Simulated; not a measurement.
## Computed properties of LiMgBN$_{2}$

LiMgBN$_{2}$:
Space group I-4m2 (No. 119); a = b = 3.8084 Å, c = 8.8916 Å, α = β = γ = 90.00°

```
atom  site  symmetry       x       y       z
----  ----  --------  ------  ------  ------
Li      2d      -4m2  0.5000  0.0000  0.2500
Mg      2c      -4m2  0.0000  0.5000  0.2500
B       2b      -4m2  0.0000  0.0000  0.5000
N       4e      2mm.  0.0000  0.0000  0.3488
```
(The calculation used a cell of 5 atoms; values per cell refer to that cell.)

Space group I-4m2 (No. 119); conventional cell a = 3.808 Å, b = 3.808 Å, c = 8.892 Å, α = 90.00°, β = 90.00°, γ = 90.00°.

Method: DFT-PBE with PAW potentials. The cell and atoms are relaxed at this level. Other levels are named where they apply.

Cell and energy:

| Item | Result |
|---|---|
| Volume per atom | 12.90 Å³ |
| Density | 1.80 g/cm³ |
| Formation energy from the elements (no fitted shifts) | -0.92 eV/atom |

Electronic structure:

| Item | Value |
|---|---|
| Band gap | 2.62 eV (indirect) |
| Valence-band maximum | at M |
| Conduction-band minimum | at Γ |
| Smallest direct gap on the standard path | 3.56 eV |
| Electron effective mass | 0.42, 0.42, 0.67 mₑ (principal values) |

Mechanics:

| Property | Result |
|---|---|
| Bulk modulus (Birch–Murnaghan fit) | 78.4 GPa |
| Pressure derivative B′ | 4.1 |

The first step of the workflow began from a Materials Project structure, measured or hypothetical; the Crystallography Open Database copy checked does not list it. With Li and Mg taken as one species the cell has the higher symmetry I4/mmm, so it may be an ordered model of a mixed-site phase. Whether it is the stable phase at ambient conditions was not checked. The PBE relaxation kept the symmetry of its start; its stability against distortions is not shown here. The references are the lowest solids computed at this level, not always the standard phases (solids in place of the gases).

Potentials: the later of the program's two PAW sets.
